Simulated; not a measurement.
A plane-wave DFT run (scalar-relativistic PAW potentials unless the input names others): input and command.

```yaml
crystal:
  lattice:
    - [-4.4459793589, 4.3072425764, 0.0]
    - [0.0, 4.3072425764, -4.3994590249]
    - [-4.4459793589, 0.0, -4.3994590249]
  atoms:
    - { symbol: Mg, position: [0.5, 0.0, 0.0] }
    - { symbol: Al, position: [0.0, 0.5, 0.5] }
    - { symbol: Al, position: [0.0, 0.0, 0.5] }
    - { symbol: Al, position: [0.5, 0.5, 0.0] }
    - { symbol: Mg, position: [0.5, 0.0, 0.5] }
    - { symbol: Mg, position: [1.0, 0.5, 0.0] }
    - { symbol: Sn, position: [0.0, 0.0, 0.0] }
    - { symbol: Sn, position: [0.5, 0.5, 0.5] }
basis:
  ecutwfc: 420
kpoints:
  mp_grid: { grid: [8, 8, 8] }
hamiltonian:
  xc: pbe
scf:
  occupations: { method: gaussian, width: 0.1 }
  max_iter: 50
output:
  forces: true
  eigenvalues: true
  stress: true
total_charge: -4
```

```bash
dft run input.yaml --threads 1 --pin off --max-ram 2560MiB --backend cpu --events-out ev --progress --plain --runs-dir out
```

Abridged log:
```
Basis set: ecut = 420 eV, 3311 PW (Γ), exchange–correlation on 90×90×90 points (8 copies of the dense FFT grid, shifted against one another)
Bands: 44, of which v1, the nominal top of the filled ones, is band 36 counted from 1 (35 counted from 0)
Symmetry: 8 space group operations
k-points: 95 of 512
SCF iter   1: F=—  HF=-19416.371995 eV  |F-HF|=—  |Δ(HF+E_count)|=         —  Δρ=1.45e-1  dr2=4.46e1  ethr=1.77e-3  ⟨swp⟩=10.1  Hψ=21446  notcnv=0  defer=3
SCF iter   2: F=—  HF=-19402.641392 eV  |F-HF|=—  |Δ(HF+E_count)|=    1.37e1  Δρ=6.44e-2  dr2=1.26e1  ethr=1.77e-3  ⟨swp⟩=4.1  Hψ=10027  notcnv=0  defer=205
SCF iter   3: F=—  HF=-19397.899466 eV  |F-HF|=—  |Δ(HF+E_count)|=    4.74e0  Δρ=1.73e-2  dr2=1.10e0  ethr=1.77e-3  ⟨swp⟩=4.1  Hψ=9234  notcnv=0  defer=202
SCF iter   4: F=—  HF=-19397.486321 eV  |F-HF|=—  |Δ(HF+E_count)|=   4.13e-1  Δρ=3.93e-3  dr2=1.75e-2  ethr=1.55e-3  ⟨swp⟩=4.2  Hψ=9396  notcnv=0  defer=203
SCF iter   5: F=—  HF=-19397.486968 eV  |F-HF|=—  |Δ(HF+E_count)|=   6.46e-4  Δρ=7.90e-4  dr2=1.14e-3  ethr=2.46e-5  ⟨swp⟩=2.3  Hψ=6316  notcnv=0  defer=203
SCF iter   6: F=—  HF=-19397.486724 eV  |F-HF|=—  |Δ(HF+E_count)|=   2.44e-4  Δρ=2.61e-4  dr2=9.49e-5  ethr=1.60e-6  ⟨swp⟩=2.0  Hψ=6084  notcnv=0  defer=203
SCF iter   7: F=—  HF=-19397.486694 eV  |F-HF|=—  |Δ(HF+E_count)|=   3.03e-5  Δρ=5.32e-5  dr2=4.54e-6  ethr=1.34e-7  ⟨swp⟩=2.0  Hψ=7551  notcnv=0  defer=203
SCF iter   8: F=—  HF=-19397.486693 eV  |F-HF|=—  |Δ(HF+E_count)|=   7.36e-7  Δρ=1.12e-5  dr2=2.95e-7  ethr=6.39e-9  ⟨swp⟩=2.0  Hψ=5088  notcnv=0  defer=203
SCF iter   9: F=-19397.486693 eV  HF=-19397.486693 eV  |F-HF|=7.65e-9  |Δ(HF+E_count)|=   7.78e-8  Δρ=2.60e-6  dr2=1.37e-8  ethr=1.41e-10  ⟨swp⟩=13.9  Hψ=21223  notcnv=0
SCF 1 converged in 9 iterations: F = -19397.486693 eV  dr2 = 1.37e-8
SCF converged after 9 iterations
Free energy (F): -19397.486693 eV
Harris-Foulkes:  -19397.486693 eV  (|F-HF|=7.65e-9)
Internal energy: -19397.466855 eV  (E = F + TS)
E sigma→0 (E₀):  -19397.476774 eV
Entropy (-TS):   -0.019838 eV (-2.480 meV/atom)
Fermi energy:    9.036370 eV
--- Forces (eV/Å), atoms counted from 1 ---
  atom   1  Mg     0.00000000     0.00000000     0.00000000
  atom   2  Al     0.00000000     0.00000000     0.00000000
  atom   3  Al     0.00000000     0.00000000     0.00000000
  atom   4  Al     0.00000000     0.00000000     0.00000000
  atom   5  Mg     0.00000000     0.00000000     0.00000000
  atom   6  Mg     0.00000000     0.00000000     0.00000000
  atom   7  Sn     0.00000000     0.00000000     0.00000000
  atom   8  Sn     0.00000000     0.00000000     0.00000000
--- Stress (GPa, compression-positive) ---
       -7.357048       0.000000       0.000000
        0.000000      -8.448949       0.000000
        0.000000       0.000000      -8.068358
  P = ⅓ Tr σ = -7.9581 GPa (-79.581 kbar)
```

Q: What is wrong with this input?

A: The fault is a net charge on a solid that should be neutral, 4 electrons a cell too many, offset by a uniform background, so that energy and pressure hang on that convention (total_charge: not typed → -4, the first being the value of the sound run). Setting it back cures it. The run converged all the same, with a total energy on another zero, pressure -7.96 GPa (with the neutralising background of the charged cell), largest force 0.000 eV/Å, no gap on the mesh, so convergence alone doesn't show that an input is right. A reference run on usual settings, whose relaxation ended at this geometry, converged, and the end of its own relaxation has pressure 0.00 GPa, largest force 0.000 eV/Å, no gap on the mesh.

It took 51 s on 1 thread of Arm Neoverse V1, on a shared host, peak memory 0.72 GiB.